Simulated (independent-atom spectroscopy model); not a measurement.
# X-ray reflectivity of IrO₂ / In₂O₃ / HfN / GaAs

Calculated: specular X-ray reflectivity by Parratt recursion with Névot-Croce roughness and Henke factors; no beam divergence or background; θ is the grazing angle of incidence, not 2θ. Photon energy 6930.3 eV; layers from the top.

| layer | density (g/cm³) | thickness (nm) | roughness of its top (nm) |
| --- | --- | --- | --- |
| IrO₂ | 10.91 | 8.06 | 0.46 |
| In₂O₃ | 6.41 | 10.1 | 0.78 |
| HfN | 12.32 | 7.41 | 0.62 |
| GaAs | 5.32 | substrate | 0.21 |

```csv
θ (°),log₁₀ R
0.09,-0.02
0.13,-0.02
0.17,-0.03
0.21,-0.04
0.25,-0.05
0.29,-0.06
0.33,-0.08
0.37,-0.11
0.41,-0.16
0.45,-0.35
0.49,-0.41
0.53,-0.36
0.57,-0.60
0.61,-1.41
0.65,-1.33
0.69,-1.13
0.73,-1.43
0.77,-2.29
0.81,-2.45
0.85,-2.17
0.89,-2.37
0.93,-2.30
0.97,-2.00
1.01,-1.96
1.05,-2.26
1.09,-3.10
1.13,-2.81
1.17,-2.34
1.21,-2.30
1.25,-2.61
1.29,-3.51
1.33,-3.71
1.37,-3.04
1.41,-3.05
1.45,-3.45
1.49,-3.61
1.53,-3.19
1.57,-3.09
1.61,-3.35
1.65,-4.20
1.69,-3.76
1.73,-3.25
1.77,-3.17
1.81,-3.42
1.85,-4.23
1.89,-4.61
1.93,-3.73
1.97,-3.61
2.01,-3.88
2.05,-4.84
```

The reflectivity stays below one half from 0.45° on. Away from its ends the grid shows 9 minima deeper than 0.02 in log₁₀ R, and log₁₀ R is -4.8 at 2.05°.
